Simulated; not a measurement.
Simulated powder pattern, Mo Kα, λ = 0.71073 Å (kinematic, ideal powder, no thermal factors, no anomalous dispersion; the 30 strongest lines at most, above 1 %, up to 2θ = 45°):

| 2θ (°) | d (Å) | I/Imax (%) |
|---|---|---|
| 11.77 | 3.467 | 100 |
| 14.89 | 2.742 | 53 |
| 16.67 | 2.452 | 7.1 |
| 17.08 | 2.393 | 25 |
| 18.65 | 2.193 | 8.4 |
| 22.42 | 1.828 | 78 |
| 23.66 | 1.734 | 23 |
| 24.82 | 1.654 | 14 |
| 26.50 | 1.551 | 11 |
| 26.76 | 1.535 | 1.0 |
| 27.55 | 1.493 | 17 |
| 28.07 | 1.465 | 32 |
| 29.32 | 1.404 | 2.0 |
| 30.05 | 1.371 | 3.1 |
| 31.23 | 1.320 | 2.3 |
| 32.82 | 1.258 | 6.0 |
| 33.70 | 1.226 | 4.4 |
| 34.55 | 1.197 | 12 |
| 34.77 | 1.189 | 1.7 |
| 35.81 | 1.156 | 5.7 |
| 36.62 | 1.131 | 7.4 |
| 37.03 | 1.119 | 9.4 |
| 37.82 | 1.096 | 3.9 |
| 38.58 | 1.076 | 2.9 |
| 42.30 | 0.985 | 7.8 |
| 42.30 | 0.985 | 3.7 |
| 43.19 | 0.966 | 1.3 |
| 43.37 | 0.962 | 3.8 |
| 44.06 | 0.947 | 4.9 |
| 44.41 | 0.940 | 6.5 |

The pattern belongs to a structure relaxed with the unnamed program at the HSE06 level (PAW).

Question: Pick the material that matches.
A) GaN, rock salt
B) MnF2, rutile
C) MgF2, rutile
D) KMgF3, cubic perovskite

Answer: B, MnF2, rutile

Question: Give the lattice parameters.

Answer: a = 4.903 Å, c = 3.307 Å.

Space group P4_2/mnm (rutile). The HSE06 relaxation kept the symmetry of its start, as lowered by the spin order. The final state is antiferromagnetic, chosen from 5 collinear starts compared on coarse meshes with r²SCAN (ties went to the first, and starts can fall back to one state), not a proven ground state. Other orbital occupations within this spin state were not tried.

Potentials: the later of the program's two PAW sets.
